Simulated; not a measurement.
K2FeCoC6N6:
```
CELL_PARAMETERS angstrom
      0.00000     4.96838     4.96838
      4.96838     0.00000     4.96838
      4.96838     4.96838     0.00000
ATOMIC_POSITIONS crystal
  K  0.75000 0.75000 0.75000
  K  0.25000 0.25000 0.25000
  Fe 0.00000 0.00000 0.00000
  Co 0.50000 0.50000 0.50000
  C  0.81307 0.18693 0.81307
  C  0.18693 0.81307 0.18693
  C  0.81307 0.18693 0.18693
  C  0.18693 0.81307 0.81307
  C  0.81307 0.81307 0.18693
  C  0.18693 0.18693 0.81307
  N  0.30531 0.69469 0.69469
  N  0.69469 0.30531 0.30531
  N  0.69469 0.30531 0.69469
  N  0.30531 0.69469 0.30531
  N  0.69469 0.69469 0.30531
  N  0.30531 0.30531 0.69469
```
The run is spin-polarised; directions of the spins, atom by atom: 0 0 0 ↓ 0 0 0 0 0 0 0 0 0 0 0 0.

Relaxed with PBEsol. Special points in fractions of this cell's reciprocal vectors: Γ (0.000, 0.000, 0.000); X (0.500, 0.000, 0.500); U (0.625, 0.250, 0.625); K (0.375, 0.375, 0.750); L (0.500, 0.500, 0.500); W (0.500, 0.250, 0.750).

Task: List the band energies nearest the Fermi level at these points for the unnamed program at the PBEsol level (PAW).

Result: In eV from the Fermi level; about four levels below and three above (degenerate sets whole), none deeper than 8.9 eV; points with the same levels are listed once.

| k | below | above |
|---|---|---|
| Γ ↑ | -3.07 -3.07 -3.07 -1.14 -1.14 -1.14 | 1.00 1.00 1.86 |
| X ↑ | -1.87 -1.87 -1.44 -1.44 -1.16 | 1.00 1.19 2.60 |
| U ↑ | -1.96 -1.46 -1.45 -1.31 | 1.12 1.18 2.65 |
| L ↑ | -2.12 -2.12 -1.61 -1.61 -1.57 | 1.27 1.27 2.61 2.61 |
| W ↑ | -1.87 -1.44 -1.38 -1.38 | 1.14 1.16 2.72 |
| Γ ↓ | -1.48 -1.48 -1.48 -0.14 -0.14 | 1.86 2.61 2.61 |
| X ↓ | -1.89 -1.89 -1.50 -0.14 -0.01 | 2.55 2.76 2.84 |
| U ↓ | -1.86 -1.86 -1.66 -0.03 -0.01 | 2.60 2.78 2.79 |
| L ↓ | -2.14 -2.14 -2.09 -2.09 -2.04 | 0.08 0.08 2.59 2.59 |
| W ↓ | -1.89 -1.73 -1.73 -0.04 | 0.00 2.66 2.73 |

Space group Fm-3m. The workflow started from a Materials Project entry (that database holds measured and hypothetical structures alike); the Crystallography Open Database files this formula in space group No. 225, but the cells were not matched. Its standing as an ambient phase is unchecked. The cell was relaxed with PBEsol under the symmetry of its start; whether a distortion lowers the energy is not shown. Spin order of the final state: ferromagnetic, chosen from 2 collinear starts compared on coarse meshes (ties went to the first, and starts can fall back to one state), not a proven ground state. Both starts ended with low-spin Co (1 μB per cell in all); no high-spin state was compared, though N-bound Co(II) in such cyanides is usually high-spin. No Hubbard U is applied.

Potentials: the later of the program's two PAW sets.
